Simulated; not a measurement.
ScAg:
```
ScAg
1.0
    3.43689     0.00000     0.00000
    0.00000     3.43689     0.00000
    0.00000     0.00000     3.43689
Sc Ag
1 1
Direct
  0.50000   0.50000   0.50000
  0.00000   0.00000   0.00000
```

Relaxed with PBE. Special points in fractions of this cell's reciprocal vectors: Γ (0.000, 0.000, 0.000); X (0.000, 0.500, 0.000); M (0.500, 0.500, 0.000); R (0.500, 0.500, 0.500).

List the band energies nearest the Fermi level at these points for PBE with spin–orbit coupling in a plane-wave PAW code.

In eV from the Fermi level; about four levels below and three above (degenerate sets whole), none deeper than 8.9 eV; points with the same levels are listed once.

```
k                                below                above
-  -----------------------------------  -------------------
Γ  -4.65 -4.65 -4.65 -4.65 -4.37 -4.37  0.56 0.56 0.56 0.56
X              -3.12 -3.12 -2.38 -2.38  0.12 0.12 1.08 1.08
M              -1.72 -1.72 -0.03 -0.03  0.11 0.11 0.88 0.88
R              -1.10 -1.10 -1.10 -1.10  3.13 3.13 3.13 3.13
```

Space group Pm-3m (CsCl type). The cell is a constructed one: a structure type filled with these elements; the Crystallography Open Database files this formula in space group No. 221, but the cells were not matched. Whether it is the stable phase at ambient conditions was not checked. The cell was relaxed with PBE under the symmetry of its start; whether a distortion lowers the energy is not shown. No spin polarisation was allowed.

Potentials: the earlier of the program's two PAW sets.
